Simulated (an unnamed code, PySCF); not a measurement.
## H6BN (SMILES [BH3-][NH3+]): values from several kinds of calculation

| quantity | value | level | conditions |
|---|---|---|---|
| highest occupied level | -9.12 eV | M06-2X/def2-TZVPD, PySCF | [1] |
| highest occupied level | -9.08 eV | M06-2X/def2-TZVPD, PySCF | [2] |
| highest occupied level | -6.46 eV | PBE/def2-TZVPD, PySCF | [1] |
| highest occupied level | -7.79 eV | PBE0/def2-TZVPD, PySCF | [2] |
| orbital gap | 8.80 eV | M06-2X/def2-TZVPD, PySCF | [1] |
| orbital gap | 8.73 eV | M06-2X/def2-TZVPD, PySCF | [2] |
| orbital gap | 5.23 eV | PBE/def2-TZVPD, PySCF | [1] |
| orbital gap | 7.23 eV | PBE0/def2-TZVPD, PySCF | [2] |
| atomisation energy | 611.7 kcal/mol | CCSD(T)/CBS(cc-pVTZ,cc-pVQZ) + [CCSDT(Q) - CCSD(T)]/cc-pVTZ + core + X2C, the unnamed code | [3] |
| atomisation energy De | 611.2 kcal/mol | RI-MP2/CBS(aug-cc-pVTZ,aug-cc-pVQZ)+[CCSD(T)-MP2]/aug-cc-pVTZ, the unnamed code | [4] |

[1] gas phase, geometry B3LYP-D3(BJ)/def2-TZVP. [2] gas phase, geometry PBE-D3(BJ)/def2-TZVP. [3] electronic, to ground-state atoms. No spin-orbit coupling. [4] geometry B3LYP-D3(BJ)/def2-TZVP (unnamed code). Frozen core, no spin-orbit coupling.

Levels differ between rows, so values are not all on one footing.
